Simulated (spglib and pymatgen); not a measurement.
Space group P6₃/mmc (No. 194); a = 3.263 Å, b = 3.263 Å, c = 22.398 Å, α = 90.00°, β = 90.00°, γ = 120.00°

```tsv
atom	site	symmetry	x	y	z
V	2a	-3m.	0.0000	0.0000	0.0000
S	4f	3m.	0.6667	0.3333	0.0637
```

Expand the sites to the full conventional cell.

6 atoms, in fractional coordinates:

```json
[
 {"atom": "V", "x": "0.0000", "y": "0.0000", "z": "0.0000"},
 {"atom": "V", "x": "0.0000", "y": "0.0000", "z": "0.5000"},
 {"atom": "S", "x": "0.3333", "y": "0.6667", "z": "0.5637"},
 {"atom": "S", "x": "0.3333", "y": "0.6667", "z": "0.9363"},
 {"atom": "S", "x": "0.6667", "y": "0.3333", "z": "0.0637"},
 {"atom": "S", "x": "0.6667", "y": "0.3333", "z": "0.4363"}
]
```

The structure is the DFT-relaxed one (GGA, GGA+U or r2SCAN) of Materials Project entry mp-557523. Analysis: spglib and pymatgen, 0.01 Å.
